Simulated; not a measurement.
# Elastic constants of BaHg: input and output

The calculation used an electronic-structure code, DFT PBE, scalar-relativistic, plane waves, PAW.

It can be run as:
```bash
dft run input.yaml --threads 1 --pin off --backend cpu --events-out ev --progress --plain --runs-dir out  # memory cap (--max-ram) not shown
```

Input (bare energies are in eV):
```yaml
crystal:
  lattice:
    - [4.2085963533, 0.0, 0.0]
    - [0.0, 4.2085963533, 0.0]
    - [0.0, 0.0, 4.2085963533]
  atoms:
    - { symbol: Ba, position: [0.0, 0.0, 0.0] }
    - { symbol: Hg, position: [0.5, 0.5, 0.5] }
basis:
  ecutwfc: 420
kpoints:
  mp_grid: { grid: [10, 10, 10] }
hamiltonian:
  xc: pbe
scf:
  occupations: { method: fermi_dirac, width: 0.15 }
output:
  forces: true
  stress: true
  eigenvalues: true
elastic:
  mode: relaxed_ion
  amplitude: 0.005
```

From the output:
```
--- Elastic constants: 2 strain directions × 4 members + reference (group order 48) ---
  dense FFT box of the reference and of every strained cell: 30×30×30
  strains applied: 11, 23; error gains: componentwise 1.00 (the most a stress slope's error grows in a printed constant), spectral 1.73 (1 for all six strains in a standard setting)
  C = ∂σ_k/∂η_j (tension-positive GPa; Voigt order 11 22 33 23 13 12):
        40.107     13.981     13.981     -0.000     -0.000     -0.000
        13.981     40.107     13.981     -0.000     -0.000     -0.000
        13.981     13.981     40.107     -0.000     -0.000     -0.000
        -0.000      0.000     -0.000     14.547      0.000      0.000
         0.000      0.000     -0.000     -0.000     14.547      0.000
         0.000     -0.000      0.000      0.000      0.000     14.547
  reference stress σ⁰ (GPa):     -0.000     -0.000     -0.000     -0.000     -0.000      0.000
  C* (energy form; C + prestress term) asymmetry max|C*_kj − C*_jk| = 3.553e-15 GPa — a small one proves nothing (zero by symmetry where the batch's group is 432, −43m or m−3m); a large one is finite-difference/SCF noise where every solve ...
  moduli (Voigt/Reuss/Hill, GPa): K = 22.69/22.69/22.69   G = 13.95/13.91/13.93   E = 34.70   ν = 0.245
  mechanically stable: yes (min eigenvalue of sym C = 14.55 GPa)
  strain η (Voigt 11):  stress-route row diagonal C_11 = 40.11 GPa, energy-path curvature d²(F+E_count+ΔE)/dδ²/Ω₀ = 40.12 GPa
    cells at ±δ against ±2δ: C31 13.98 and 13.99 GPa, apart by 0.02 % of the column's largest entry
         δ    σ_11 (GPa) F (eV) n_scf n_hpsi n_pw
    -1.000e-2      -0.4108      -19764.1390661      11   66932   1458   relax 0 steps, max|allowed force component| 5.05e-29 eV/Å
    -5.000e-3      -0.2030      -19764.1397807       5   53811   1472   relax 0 steps, max|allowed force component| 1.88e-29 eV/Å
     5.000e-3       0.1980      -19764.1397863       5   57401   1484   relax 0 steps, max|allowed force component| 6.26e-30 eV/Å
     1.000e-2       0.3912      -19764.1390989       8   52694   1488   relax 0 steps, max|allowed force component| 5.01e-29 eV/Å
  strain η (Voigt 23):  stress-route row diagonal C_44 = 14.55 GPa, energy-path curvature d²(F+E_count+ΔE)/dδ²/Ω₀ = 14.56 GPa
    cells at ±δ against ±2δ: C44 14.55 and 14.54 GPa, apart by 0.02 % of the column's largest entry
         δ    σ_23 (GPa) F (eV) n_scf n_hpsi n_pw
    -1.000e-2      -0.1454      -19764.1396785       9   89913   1472   relax 0 steps, max|allowed force component| 3.91e-28 eV/Å
    -5.000e-3      -0.0727      -19764.1399322       6   86701   1472   relax 0 steps, max|allowed force component| 1.26e-29 eV/Å
     5.000e-3       0.0727      -19764.1399322       6   86262   1472   relax 0 steps, max|allowed force component| 1.24e-29 eV/Å
     1.000e-2       0.1454      -19764.1396785       7   73499   1472   relax 0 steps, max|allowed force component| 3.53e-28 eV/Å
```

In a metal, frequencies and elastic constants depend on the k mesh and the smearing, soft modes and shear constants most. Spin–orbit coupling is left out, which can shift energies with elements as heavy as these.

Timing: the PBE elastic-constant run behind this (2 atoms in its input) needed 2.3 min of wall time on one thread (processor not recorded). The program was a development build.
